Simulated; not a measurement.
Q: AlCl₃ in space group C2/m (No. 12; Al on 4g, Cl on 4i, Cl on 8j) is relaxed with LDA (plane waves, PAW). What lattice parameters of the conventional cell result?

A: a = 5.845 Å, b = 10.116 Å, c = 5.988 Å, β = 108.4°.

Q: Give the free coordinates with the occupied sites.

A: In one choice of origin and axes:

| atom | site | symmetry | x | y | z |
|---|---|---|---|---|---|
| Al | 4g | 2 | 0.0000 | 0.1666 | 0.0000 |
| Cl | 4i | m | 0.2191 | 0.0000 | 0.2333 |
| Cl | 8j | 1 | 0.2521 | 0.3227 | 0.2313 |

Q: Is it a metal or does it have a gap at this level?

A: A gap of 4.91 eV, indirect.

The first step of the workflow began from a Materials Project structure, measured or hypothetical; the Crystallography Open Database files this formula in space group No. 12, but the cells were not matched. Whether it is the stable phase at ambient conditions was not checked. The cell was relaxed with LDA under the symmetry of its start; phonons on a q-mesh show no instability. A crystal of weakly bound layers computed without a dispersion correction: the cell and the soft elastic constants depend strongly on that.

Potentials: the later of the program's two PAW sets.
